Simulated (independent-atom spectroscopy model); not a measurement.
CsTiMnOF₅: X-ray fluorescence

Material: CsTiMnOF₅, density 3.794 g/cm³ (from a DFT-relaxed cell). Calculated with the Sherman equation for a thick sample under monochromatic light: primary fluorescence only, ideal detector. Only a fixed set of main lines is modelled (Kα, Kβ; from Sc Lℓ, Lη, Lα, Lβ1-4,6,15, Lγ1-3; from Gd Mα and Mβ, which are rough), and Siegbahn partners within 80 eV are merged at their weighted mean. Lines under 1 keV or 0.3 % are left out.

Conditions: 8.048 keV photons, incidence 30°, take-off 60° from the surface.

```
energy (keV)  assignment  relative intensity  depth (μm)
       3.795       Cs Lℓ                 1.7         3.6
       4.142       Cs Lη                0.76         4.0
       4.285    Cs Lα1,2                52.0         4.2
       4.509    Ti Kα1,2                61.4         4.4
       4.620      Cs Lβ1                30.4         4.5
       4.690    Cs Lβ3,4                10.6         4.5
       4.781      Cs Lβ6                0.49         4.6
       4.932    Ti Kβ1,3                 8.6         4.7
       4.935   Cs Lβ2,15                 9.0         4.7
       5.281      Cs Lγ1                 3.5         3.3
       5.549    Cs Lγ2,3                 1.7         3.2
       5.895    Mn Kα1,2               100.0         3.3
       6.490    Mn Kβ1,3                15.1         3.7
```

The depth is the 1/e sampling depth of each line in this geometry.

No peak is listed for O, F: its lines are not excited, lie outside the range or fall under the cut.
